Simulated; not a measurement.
ScAl3 (Cu3Au type), relaxed and computed with several functionals (plane waves, PAW).

```
functional  a (Å)  ΔH_f (eV/atom)  B₀ by P(V) fit (GPa)
----------  -----  --------------  --------------------
PBEsol      4.071           -0.47                  91.4
r²SCAN          ?               ?                     ?
LDA         4.031           -0.50                  96.2
PBE         4.105           -0.45                  86.1
```

Task: Fill in the missing entries.

Result: 
- r²SCAN, a (Å): 4.086
- r²SCAN, ΔH_f (eV/atom): -0.49
- r²SCAN, B₀ by P(V) fit (GPa): 93.7

All cells were relaxed under the symmetry of their starts (and spin orders); stability against distortions was not tested throughout. Rows with no word on spin ran without spin polarisation.

Potentials: the later of the program's two PAW sets.

The program is a plane-wave DFT code.

Formation energies count from the lowest solids of the elements computed at the same level, not from gases.
